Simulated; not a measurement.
Computed properties of NbN

NbN:
```xyz
4
Lattice="2.9056 0.0000 0.0000 -1.4528 2.5163 0.0000 0.0000 0.0000 5.8143" Properties=species:S:1:pos:R:3 pbc="T T T"
Nb     0.0000     0.0000     2.9072
Nb     0.0000     0.0000     0.0000
N      1.4528     0.8388     1.4536
N      0.0000     1.6776     4.3607
```

Space group P6_3/mmc (No. 194), NiAs type; conventional cell a = 2.906 Å, b = 2.906 Å, c = 5.814 Å, α = 90.00°, β = 90.00°, γ = 120.00°.

Method: PBEsol in a plane-wave PAW code. Structure relaxed to zero pressure with the same functional. Other levels are named where they apply.

**Cell and energy**

```json
{
 "volume_per_atom": "10.63 Å³",
 "density": "8.35 g/cm³",
 "Formation energy from the elements (no fitted shifts)": "-1172 meV/atom"
}
```

**Electronic structure**

```json
{
 "electronic_character": "metallic (no gap)",
 "Density of states at the Fermi level": "0.32 states/eV per atom (mean over ±0.08 eV)",
 "Gap with spin–orbit coupling": "none (metallic)"
}
```

**Mechanics**

```json
{
  "Bulk modulus (Birch–Murnaghan fit)": "3270 kbar",
  "Pressure derivative B′": "4.3",
  "Elastic constants (relaxed ions, GPa)": "C11 = 504, C12 = 260, C13 = 166, C33 = 806, C44 = 275",
  "mechanical_stability": "stable (all eigenvalues of C positive)",
  "hill_bulk_and_shear_moduli": "330 and 200 GPa",
  "Young's modulus": "499 GPa",
  "Poisson's ratio": "0.25",
  "debye_temperature_from_the_elastic_constants": "735 K"
}
```

**Charges**

```json
{
  "bader_charges": "Nb +1.57, N -1.57 e"
}
```

The first step of the workflow began from a Materials Project structure, measured or hypothetical; the Crystallography Open Database files this formula in space group No. 194, but the cells were not matched. It is not the phase usual at ambient conditions (space group No. 225). The PBEsol relaxation kept the symmetry of its start; whether a distortion lowers the energy is not shown. No spin polarisation was allowed. As this level gives no gap, shear constants depend on the k-mesh and smearing (Fermi–Dirac, 0.1 eV here). The references are the lowest solids computed at this level, not always the standard phases (solids in place of the gases). Spin–orbit coupling is left out wherever it is not named.

Potentials: the later of the program's two PAW sets.
